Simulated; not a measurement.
Input:

Input:
```yaml
crystal:
  lattice:
    - [2.9382597749, 0.0, 0.0]
    - [-1.4691298875, 2.544607608, 0.0]
    - [0.0, 0.0, 4.6522843122]
  atoms:
    - { symbol: Ti, position: [0.3333333333, 0.6666666667, 0.25] }
    - { symbol: Ti, position: [0.6666666667, 0.3333333333, 0.75] }
kpoints:
  mp_grid: { grid: [16, 16, 9] }
basis: { xc_grid: 2 }
hamiltonian:
  xc: pbe
  pseudopotentials: { paw: { folder: ./paw }, kind: paw }
scf:
  occupations: { method: gaussian, width: 0.1 }
relax:
  f_tol: 0.01
  max_steps: 60
  cell: { stress_tol: 0.015 }
output: { eigenvalues: true }
```

Output (shortened):

```
Pseudopotential: Ti, paw, valence charge 12
Functional definition: PBE
Crystal: 2 atoms, lattice volume = 34.784 Å³
Basis set: ecut = 420 eV, 687 PW (Γ), exchange–correlation on 40×40×64 points (8 copies of the dense FFT grid, shifted against one another)
Bands: 16, of which v1, the nominal top of the filled ones, is band 12 counted from 1 (11 counted from 0)
Symmetry: 24 space group operations
Space group: P63/mmc (ITA 194), of the structure as read, at distance tolerance 3.3e-5 Å
k-points: 150 of 2304
SCF iter   1: F=—  HF=-4999.738079 eV  |F-HF|=—  |Δ(HF+E_count)|=         —  Δρ=5.90e-2  dr2=1.27e0  ethr=3.10e-3  ⟨swp⟩=3.3  Hψ=9311  notcnv=0
preconditioner: auto → none
SCF iter   2: F=—  HF=-4999.441865 eV  |F-HF|=—  |Δ(HF+E_count)|=   2.96e-1  Δρ=3.00e-2  dr2=3.47e-1  ethr=3.10e-3  ⟨swp⟩=2.5  Hψ=4720  notcnv=0  defer=8
SCF iter   3: F=—  HF=-4999.341682 eV  |F-HF|=—  |Δ(HF+E_count)|=   1.00e-1  Δρ=1.78e-3  dr2=6.72e-4  ethr=1.45e-3  ⟨swp⟩=2.3  Hψ=3775  notcnv=0  defer=8
SCF iter   4: F=—  HF=-4999.342343 eV  |F-HF|=—  |Δ(HF+E_count)|=   6.61e-4  Δρ=2.64e-4  dr2=1.51e-5  ethr=2.80e-6  ⟨swp⟩=2.0  Hψ=4086  notcnv=0  defer=8
SCF iter   5: F=—  HF=-4999.342383 eV  |F-HF|=—  |Δ(HF+E_count)|=   3.97e-5  Δρ=3.80e-5  dr2=3.36e-7  ethr=6.31e-8  ⟨swp⟩=2.0  Hψ=2949  notcnv=0  defer=8
SCF iter   6: F=-4999.342383 eV  HF=-4999.342383 eV  |F-HF|=1.07e-8  |Δ(HF+E_count)|=   1.36e-7  Δρ=9.18e-6  dr2=1.62e-8  ethr=4.17e-10  ⟨swp⟩=5.0  Hψ=9307  notcnv=0
SCF 1 converged in 6 iterations: F = -4999.342383 eV  dr2 = 1.62e-8
relax step   1: F+E_penalty+E_count = -4999.34238277 eV  Δ(F+E_penalty+E_count) = +0.000e0 eV  max|allowed force component| = 6.106e-16 eV/Å  Δτ_max = 0.0000 Å  P = -0.042 GPa  Ω = 34.784 Å³  (6 SCF iters, dr2 threshold 1.00e-7 eV, accepted)
Crystal: 2 atoms, lattice volume = 34.759 Å³
iter 1 solved again at ethr=1.34e-9 eV; its pass at ethr=3.10e-3 eV (dr2=3.21e-7 eV) is discarded
SCF iter   1: F=—  HF=-4999.342374 eV  |F-HF|=—  |Δ(HF+E_count)|=         —  Δρ=4.41e-5  dr2=4.35e-7  ethr=1.34e-9  ⟨swp⟩=3.2  Hψ=16052  notcnv=0
preconditioner: auto → none
SCF iter   2: F=—  HF=-4999.342400 eV  |F-HF|=—  |Δ(HF+E_count)|=   2.53e-5  Δρ=2.06e-5  dr2=5.07e-8  ethr=1.34e-9  ⟨swp⟩=3.0  Hψ=4353  notcnv=0
iter 3 did not close the SCF: its close was put off for the readings that it lacked (scf_convergence_deferred on its scf_iter line)
SCF iter   3: F=-4999.342400 eV  HF=-4999.342400 eV  |F-HF|=1.18e-9  |Δ(HF+E_count)|=   4.22e-8  Δρ=4.35e-6  dr2=2.77e-9  ethr=2.11e-10  ⟨swp⟩=2.1  Hψ=2832  notcnv=0
iter 4 did not close the SCF: its close was put off for the readings that it lacked (scf_convergence_deferred on its scf_iter line)
SCF iter   4: F=-4999.342400 eV  HF=-4999.342400 eV  |F-HF|=2.55e-11  |Δ(HF+E_count)|=   2.44e-9  Δρ=6.39e-7  dr2=8.01e-11  ethr=1.15e-11  ⟨swp⟩=3.0  Hψ=4433  notcnv=0
iter 5 did not close the SCF: its close was put off for the readings that it lacked (scf_convergence_deferred on its scf_iter line)
SCF iter   5: F=-4999.342400 eV  HF=-4999.342400 eV  |F-HF|=2.73e-12  |Δ(HF+E_count)|=  3.82e-11  Δρ=9.84e-8  dr2=2.24e-12  ethr=1.00e-12  ⟨swp⟩=1.3  Hψ=2485  notcnv=0
SCF iter   6: F=-4999.342400 eV  HF=-4999.342400 eV  |F-HF|=0.00e0  |Δ(HF+E_count)|=  1.82e-12  Δρ=9.18e-9  dr2=1.33e-14  ethr=1.00e-12  ⟨swp⟩=1.0  Hψ=5450  notcnv=0
SCF 2 converged in 6 iterations: F = -4999.342400 eV  dr2 = 1.33e-14
relax step   2: F+E_penalty+E_count = -4999.34239976 eV  Δ(F+E_penalty+E_count) = -1.699e-5 eV  max|allowed force component| = 2.035e-16 eV/Å  Δτ_max = 0.0000 Å  P = +0.038 GPa  Ω = 34.759 Å³  energy of the carried Pulay correction = +6.026e-6 eV  (6 SCF …
Crystal: 2 atoms, lattice volume = 34.774 Å³
iter 1 solved again at ethr=3.42e-10 eV; its pass at ethr=3.10e-3 eV (dr2=8.21e-8 eV) is discarded
SCF iter   1: F=—  HF=-4999.342372 eV  |F-HF|=—  |Δ(HF+E_count)|=         —  Δρ=1.79e-5  dr2=1.12e-7  ethr=3.42e-10  ⟨swp⟩=2.1  Hψ=15467  notcnv=0
preconditioner: auto → none
SCF iter   2: F=—  HF=-4999.342398 eV  |F-HF|=—  |Δ(HF+E_count)|=   2.54e-5  Δρ=6.97e-6  dr2=6.11e-9  ethr=3.42e-10  ⟨swp⟩=2.2  Hψ=3892  notcnv=0
iter 3 did not close the SCF: its close was put off for the readings that it lacked (scf_convergence_deferred on its scf_iter line)
SCF iter   3: F=-4999.342398 eV  HF=-4999.342398 eV  |F-HF|=1.50e-9  |Δ(HF+E_count)|=   6.93e-9  Δρ=2.63e-6  dr2=8.45e-10  ethr=2.55e-11  ⟨swp⟩=1.9  Hψ=2758  notcnv=0
iter 4 did not close the SCF: its close was put off for the readings that it lacked (scf_convergence_deferred on its scf_iter line)
SCF iter   4: F=-4999.342398 eV  HF=-4999.342398 eV  |F-HF|=1.82e-12  |Δ(HF+E_count)|=   1.60e-9  Δρ=1.60e-7  dr2=7.81e-12  ethr=3.52e-12  ⟨swp⟩=2.0  Hψ=2995  notcnv=0
iter 5 did not close the SCF: its close was put off for the readings that it lacked (scf_convergence_deferred on its scf_iter line)
SCF iter   5: F=-4999.342398 eV  HF=-4999.342398 eV  |F-HF|=9.09e-13  |Δ(HF+E_count)|=    0.00e0  Δρ=3.42e-8  dr2=2.23e-13  ethr=1.00e-12  ⟨swp⟩=1.0  Hψ=2400  notcnv=0
iter 6 did not close the SCF: its close was put off for the readings that it lacked (scf_convergence_deferred on its scf_iter line)
SCF iter   6: F=-4999.342398 eV  HF=-4999.342398 eV  |F-HF|=1.82e-12  |Δ(HF+E_count)|=    0.00e0  Δρ=4.75e-9  dr2=2.42e-15  ethr=1.00e-12  ⟨swp⟩=1.0  Hψ=2400  notcnv=0
SCF iter   7: F=-4999.342398 eV  HF=-4999.342398 eV  |F-HF|=9.09e-13  |Δ(HF+E_count)|=  9.09e-13  Δρ=8.89e-10  dr2=1.61e-16  ethr=1.00e-12  ⟨swp⟩=1.0  Hψ=5413  notcnv=0
SCF 3 converged in 7 iterations: F = -4999.342398 eV  dr2 = 1.61e-16
relax step   3: F+E_penalty+E_count = -4999.34239759 eV  Δ(F+E_penalty+E_count) = +2.166e-6 eV  max|allowed force component| = 3.319e-16 eV/Å  Δτ_max = 0.0000 Å  P = -0.009 GPa  Ω = 34.774 Å³  energy of the carried Pulay correction = +2.609e-6 eV  (7 SCF iters, accepted)
Crystal: 2 atoms, lattice volume = 34.774 Å³
iter 1 solved again at ethr=5.71e-10 eV; its pass at ethr=3.10e-3 eV (dr2=1.37e-7 eV) is discarded
SCF iter   1: F=—  HF=-4999.342369 eV  |F-HF|=—  |Δ(HF+E_count)|=         —  Δρ=1.62e-6  dr2=1.74e-10  ethr=5.71e-10  ⟨swp⟩=3.0  Hψ=16785  notcnv=0
preconditioner: auto → none
SCF iter   2: F=—  HF=-4999.342394 eV  |F-HF|=—  |Δ(HF+E_count)|=   2.54e-5  Δρ=1.04e-6  dr2=1.19e-10  ethr=1.00e-12  ⟨swp⟩=2.1  Hψ=4270  notcnv=0
SCF iter   3: F=—  HF=-4999.342394 eV  |F-HF|=—  |Δ(HF+E_count)|=  1.09e-11  Δρ=5.91e-7  dr2=2.80e-11  ethr=1.00e-12  ⟨swp⟩=1.0  Hψ=2400  notcnv=0
iter 4 did not close the SCF: its close was put off for the readings that it lacked (scf_convergence_deferred on its scf_iter line)
SCF iter   4: F=-4999.342394 eV  HF=-4999.342394 eV  |F-HF|=9.09e-13  |Δ(HF+E_count)|=  2.09e-11  Δρ=7.48e-8  dr2=6.74e-13  ethr=1.00e-12  ⟨swp⟩=1.0  Hψ=2400  notcnv=0
iter 5 did not close the SCF: its close was put off for the readings that it lacked (scf_convergence_deferred on its scf_iter line)
SCF iter   5: F=-4999.342394 eV  HF=-4999.342394 eV  |F-HF|=9.09e-13  |Δ(HF+E_count)|=  9.09e-13  Δρ=3.21e-8  dr2=1.79e-13  ethr=1.00e-12  ⟨swp⟩=1.0  Hψ=2400  notcnv=0
iter 6 did not close the SCF: its close was put off for the readings that it lacked (scf_convergence_deferred on its scf_iter line)
SCF iter   6: F=-4999.342394 eV  HF=-4999.342394 eV  |F-HF|=9.09e-13  |Δ(HF+E_count)|=  9.09e-13  Δρ=2.11e-8  dr2=5.64e-14  ethr=1.00e-12  ⟨swp⟩=1.0  Hψ=2400  notcnv=0
iter 7 did not close the SCF: its close was put off for the readings that it lacked (scf_convergence_deferred on its scf_iter line)
SCF iter   7: F=-4999.342394 eV  HF=-4999.342394 eV  |F-HF|=9.09e-13  |Δ(HF+E_count)|=  9.09e-13  Δρ=6.40e-9  dr2=5.26e-15  ethr=1.00e-12  ⟨swp⟩=1.0  Hψ=2400  notcnv=0
SCF iter   8: F=-4999.342394 eV  HF=-4999.342394 eV  |F-HF|=1.82e-12  |Δ(HF+E_count)|=  9.09e-13  Δρ=1.85e-9  dr2=3.85e-16  ethr=1.00e-12  ⟨swp⟩=1.8  Hψ=5633  notcnv=0
SCF 4 converged in 8 iterations: F = -4999.342394 eV  dr2 = 3.85e-16
relax step   4: F+E_penalty+E_count = -4999.34239450 eV  Δ(F+E_penalty+E_count) = +3.098e-6 eV  max|allowed force component| = 3.319e-16 eV/Å  Δτ_max = 0.0000 Å  P = -0.009 GPa  Ω = 34.774 Å³  stress off target by 1.23e-2 GPa  SCF on the basis re-selected at …
basis re-selected at this cell: Δ(F+E_penalty+E_count) = +3.098e-6 eV, ΔP = +0.000 GPa vs the last step
the relaxation is at rest under the 24 symmetry operations that the run kept from its start: a minimum is not shown …
SCF converged after 8 iterations
Stability not checked: this state was not tested for a lower state beside it, because too few of the mixer's solves of this state at the end of the SCF gave a …
Free energy (F): -4999.342394 eV
Harris-Foulkes:  -4999.342394 eV  (|F-HF|=1.82e-12)
Internal energy: -4999.332841 eV  (E = F + TS)
E sigma→0 (E₀):  -4999.337618 eV
Entropy (-TS):   -0.009553 eV (-4.777 meV/atom)
Fermi energy:    13.285155 eV
--- Per-component energies (eV) ---
  E_band       = -317.510262
  E_kinetic    = 562.057770
  E_local      = -1746.804896  (includes V_loc(G=0)·N_el)
  E_nonlocal   = 120.823666
  E_hartree    = 692.460047
  E_xc         = -232.293686
  E_vxc        = -290.871404  (∫ρ·V_xc dr)
  E_paw        = -2084.237386  (= ΣΔE_a)
  E_vpaw       = -347.635327  (= ΣTr[D̂ρ^β])
  E_aug_tail   = -0.000165  (compensation charges beyond the density's cutoff)
  E_ewald      = -2311.338192
  E_smearing   = -0.009553  (= −TS)
  E_closure    = 0.000000  (closes the sum)
  Σ components = -4999.342394   (vs F -4999.342394, Δ=0.00e0)
  [band-id]    e_kinetic+e_local+e_nonlocal+2·e_hartree+e_vxc+e_vpaw+e_augmentation_tail = -317.510262   (vs E_band -317.510262, Δ=4.46e-7)
--- Forces (eV/Å), atoms counted from 1 ---
  atom   1  Ti     0.00000000     0.00000000     0.00000000
  atom   2  Ti     0.00000000     0.00000000     0.00000000
  max |Σ_I F_I| component: 1.48e-16 eV/Å
--- Stress (GPa, compression-positive) ---
       -0.012259       0.000000       0.000000
        0.000000      -0.012259       0.000000
        0.000000       0.000000      -0.003014
  P = ⅓ Tr σ = -0.0092 GPa (-0.092 kbar)
--- Band table (eV; the first three rows and the last of 150) ---
  k-point 0: bands = ["-43.5398", "-43.4015", "-20.1489", "-19.5056", "-19.5056", "-19.4372", "-19.4038", "-19.4038", "7.0948", "10.5946", "14.0476", "14.0502", "14.0502", "14.1748", "14.5522", "14.5522"]
  k-point 1: bands = ["-43.5357", "-43.4058", "-20.1283", "-19.5026", "-19.5026", "-19.4595", "-19.4069", "-19.4069", "7.1991", "10.5423", "13.8683", "13.9981", "13.9981", "14.1165", "14.4943", "14.4943"]
  k-point 2: bands = ["-43.5238", "-43.4179", "-20.0685", "-19.5235", "-19.4938", "-19.4938", "-19.4158", "-19.4158", "7.5048", "10.3404", "13.5108", "13.9138", "13.9138", "13.9533", "14.3482", "14.3482"]
  k-point 149: bands = ["-43.3919", "-43.3900", "-19.9634", "-19.9589", "-19.7862", "-19.7474", "-19.5383", "-19.5318", "11.8454", "11.8879", "12.2996", "12.3833", "13.0312", "13.1003", "14.8441", "15.0980"]
--- Relaxed structure (3 steps of the walk, 3 accepted, 1 SCFs on fresh bases) ---
  F+E_penalty+E_count = -4999.34239450 eV   max|allowed force component| = 3.319e-16 eV/Å   (the final SCF, on the basis selected at the relaxed cell)
  cell:  # Å, volume = 34.7735 Å³
    - [2.9392052193905784, 2.887674608958501e-11, 0.0]
    - [-1.4696026097202977, 2.545426386913617, 0.0]
    - [0.0, 0.0, 4.647918430209466]
  atoms:
    - { symbol: Ti, position: [0.33333333333333337, 0.6666666666666667, 0.24999999999999997] }
    - { symbol: Ti, position: [0.6666666666666666, 0.33333333333333326, 0.7499999999999999] }
```

Cost: about 9 core-seconds (a rough figure) on shared cores.

Space group P6_3/mmc (hcp (Mg type)). Symmetry was held in the PBE relaxation. The run is not spin-polarised.

Potentials: the earlier of the program's two PAW sets.

The program is a plane-wave DFT code.
